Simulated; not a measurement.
# From formation energies to a reaction energy: NaTi2O3

Level of theory: DFT PBE, scalar-relativistic, plane waves, PAW. All cells share a 420 eV cutoff and Γ-centred k meshes spaced at most about 0.3 Å⁻¹ (about 0.25 or finer for metals, 2π included). No spin polarisation.

Formation energies are uncorrected and refer to the elements' standard structures at the same level (O₂ as a molecule).

All energies are static (0 K, no zero-point motion). In such compounds of Ti a zero gap at this level may well be an artefact, since no Hubbard U is applied. In NaTi2O3 I4mm an odd number of electrons in the primitive cell allows no gap without spin; a larger cell or a magnetic state could open one.

A trial structure of NaTi2O3 (reached from: random cell; relaxed: space group I4mm (No. 107), a = 4.364 Å, c = 7.726 Å) has a formation energy of -1.954 eV/atom. At its composition the lowest mixture among the elements and 32 reference phases computed alike (known compounds that weren't computed, and may change it: Ti9O17) consists of these:

```tsv
phase	source	ΔE_f (eV/atom)
Na (solid)	element	-0.001
TiO (P-62m)	Materials Project	-2.559
Na8Ti5O14 (P-1)	Materials Project	-2.510
```

The lowest database cell of Na (-0.001) lies slightly below the reference, hence the non-zero entry.

**Question.** Write the balanced decomposition and find its energy per atom, per formula unit and per mole of formula units.

**Answer.** Balancing Na, Ti and O gives 9 NaTi2O3 → Na + 13 TiO + Na8Ti5O14. The left side holds 54 atoms, and the products take 1/54 (Na), 26/54 (TiO) and 27/54 (Na8Ti5O14) of them. The mixture therefore lies at 1/54 × (-0.001) + 26/54 × (-2.559) + 27/54 × (-2.510) = -2.487 eV/atom. The reaction energy is -2.487 − (-1.954) = -0.533 eV/atom. Times 6 atoms that is -3.198 eV per NaTi2O3, and times 96.485 it is -309 kJ per mole of NaTi2O3. Decomposition is downhill, so the trial structure is unstable against this mixture.
